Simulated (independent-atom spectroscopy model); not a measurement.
Calculated: angle-resolved photoelectron peak ratio of a uniform film on a substrate, with effective attenuation lengths from TPP-2M inelastic mean free paths (nominal band gaps) corrected for elastic scattering by the single-scattering albedo, Dirac-Hartree-Slater cross sections, magic-angle geometry in the dipole approximation. Angles are from the surface normal. Film SnO₂ (6.45 g/cm³) on Si (2.33 g/cm³), photon energy 1253.6 eV, peaks Sn 3d5/2 (film) and Si 2s (substrate).

Attenuation lengths: 1.22 nm for the film peak in the film, 1.65 nm for the substrate peak in the film and 2.33 nm in the substrate.

Question: The model is R = R∞·[1 − exp(−d/(L_f cos θ))]/exp(−d/(L_s cos θ)), with L_f and L_s the lengths of the film and substrate peaks in the film, and R∞ = 4.524 the ratio of the two bulk signals. How thick is the film?

```csv
emission angle (°),film/substrate ratio
0,2.48
10,2.52
20,2.66
30,2.92
40,3.37
45,3.71
50,4.17
55,4.80
```

Answer: d = 0.59 nm. At normal emission 1 − exp(−d/L_f) = 0.382 and exp(−d/L_s) = 0.699, which gives R ≈ 2.48.
